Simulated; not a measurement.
SnCH3:
```xyz
10
Lattice="4.6383 0.0000 0.0000 -2.3192 4.0169 0.0000 0.0000 0.0000 38.0000" Properties=species:S:1:pos:R:3 pbc="T T F"
Sn     0.0000     2.6779    18.5565
Sn     2.3192     1.3390    19.4346
C      0.0000     2.6779    16.3795
H      0.8869     3.1900    16.0104
H     -0.8869     3.1900    16.0104
H      0.0000     1.6538    16.0104
C      2.3192     1.3390    21.6195
H      3.2052     1.8505    21.9896
H      1.4331     1.8505    21.9896
H      2.3192     0.3159    21.9896
```
Free-standing layer in the xy plane with vacuum along z and no interaction between images.

Relaxed with r²SCAN+D4.

Task: All from r²SCAN+D4 (plane waves, PAW), unless another level is named. Give the hole effective mass, in the valley at Γ.

Result: band 1: 0.45 mₑ; band 2: 0.040 mₑ.

Task: What about the HSE06 ionisation potential?

Result: 4.38 eV.

Task: Next, the gap with spin–orbit coupling?

Result: 0.50 eV.

Task: Next, the electron effective mass with spin–orbit coupling, in the valley at Γ?

Result: band 1: 0.038 mₑ; band 2: 0.037 mₑ.

Task: And the electron effective mass, in the valley at Γ?

Result: 0.041 mₑ.

Space group P3m1 (capped honeycomb (chair)-type). The layer was typed in or built on a layer type; whether it exists free-standing was not checked. The r²SCAN+D4 relaxation kept the symmetry of its start; its stability against distortions is not shown here. Spin–orbit coupling is left out wherever it is not named.

Potentials: the later of the program's two PAW sets.
